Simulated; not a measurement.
Consider the following.

PbF$_{2}$:
```yaml
crystal:
  lattice:
    - [0.00000, 2.97270, 2.97270]
    - [2.97270, 0.00000, 2.97270]
    - [2.97270, 2.97270, 0.00000]
  atoms:
    - { symbol: Pb, position: [0.00000, 0.00000, 0.00000] }
    - { symbol: F, position: [0.25000, 0.25000, 0.25000] }
    - { symbol: F, position: [0.75000, 0.75000, 0.75000] }
```

This is the r²SCAN+D4-relaxed structure.

Q: All from the unnamed program at the r²SCAN+D4 level (PAW), unless another level is named. Predict the electronic dielectric constant ε∞ (DFPT).

A: 3.16.

Q: Give the Born charges (a third of the trace).

A: Pb +3.20, F -1.60 e.

Q: Predict the static dielectric constant ε0 (ions relaxed, cell fixed).

A: 35.0.

Space group Fm-3m (fluorite). Symmetry was held in the r²SCAN+D4 relaxation; phonons on a q-mesh show no instability. Spin–orbit coupling is left out wherever it is not named.

Potentials: the later of the program's two PAW sets.
